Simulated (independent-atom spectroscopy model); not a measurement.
## Angle-resolved photoemission from 0.7 nm Ni on Si

Calculated: angle-resolved photoelectron peak ratio of a uniform film on a substrate, with effective attenuation lengths from TPP-2M inelastic mean free paths (nominal band gaps) corrected for elastic scattering by the single-scattering albedo, Dirac-Hartree-Slater cross sections, magic-angle geometry in the dipole approximation. Angles are from the surface normal. Film Ni (8.57 g/cm³) on Si (2.33 g/cm³), photon energy 1486.7 eV, peaks Ni 2p3/2 (film) and Si 2s (substrate).

Attenuation lengths: 0.834 nm for the film peak in the film, 1.57 nm for the substrate peak in the film and 2.75 nm in the substrate.

The ratio is R = R∞·[1 − exp(−d/(L_f cos θ))]/exp(−d/(L_s cos θ)), with L_f and L_s the first two lengths and R∞ = 7.913 the ratio of the bulk signals, which holds the third.

```tsv
emission angle (°)	film/substrate ratio
0	7.01
10	7.13
20	7.50
30	8.20
40	9.41
45	10.3
50	11.5
55	13.2
```
